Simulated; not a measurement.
**Question.** Each is relaxed and computed with r²SCAN in a plane-wave PAW code. Which is the only metal?
(A) GeTePt, P2_13 (Ge on 4a, Te on 4a, Pt on 4a)
(B) Ta3N5, Cmcm (Pearson symbol oS32)
(C) TaAsO5, Pnma (Pearson symbol oP28)
(D) Ta5Ge3, I4/mcm (Ta on 16l, Ta on 4c, Ge on 8h, Ge on 4a)

**Answer.** D, Ta5Ge3, I4/mcm (Ta on 16l, Ta on 4c, Ge on 8h, Ge on 4a). Ta5Ge3: metal; GeTePt: gap 0.37 eV (indirect); Ta3N5: gap 1.60 eV (indirect); TaAsO5: gap 3.71 eV (direct). Standing as an ambient phase not checked: Ta5Ge3, I4/mcm (Ta on 16l, Ta on 4c, Ge on 8h, Ge on 4a); GeTePt, P2_13 (Ge on 4a, Te on 4a, Pt on 4a); Ta3N5, Cmcm (Pearson symbol oS32); TaAsO5, Pnma (Pearson symbol oP28). All cells were relaxed under the symmetry of their starts (and spin orders); stability against distortions was not tested throughout. Rows with no word on spin ran without spin polarisation. Spin–orbit coupling is left out wherever it is not named.

Potentials: the earlier of the program's two PAW sets. The files were generated under PBE; for other functionals the program regenerates the frozen cores, and for LDA and PBEsol the local potential too.
